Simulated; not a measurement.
Problem. SiS2 in space group I-42d (No. 122; Si on 4a, S on 8d) is relaxed with the unnamed program at the r²SCAN level (PAW). What lattice parameters of the conventional cell result?

Solution. a = 5.555 Å, c = 8.696 Å.

Problem. Give the free coordinates with the occupied sites.

Solution. In one choice of origin and axes:

```
atom  site  symmetry       x       y       z
----  ----  --------  ------  ------  ------
Si      4a      -4..  0.0000  0.0000  0.0000
S       8d       .2.  0.2500  0.2824  0.3750
```

Problem. Is it a metal or does it have a gap at this level?

Solution. A gap of 3.54 eV, indirect.

The first step of the workflow began from a Materials Project structure, measured or hypothetical; the Crystallography Open Database files this formula in space group No. 122, but the cells were not matched. Whether it is the stable phase at ambient conditions was not checked. Symmetry was held in the r²SCAN relaxation; whether a distortion lowers the energy is not shown.

Potentials: the later of the program's two PAW sets.
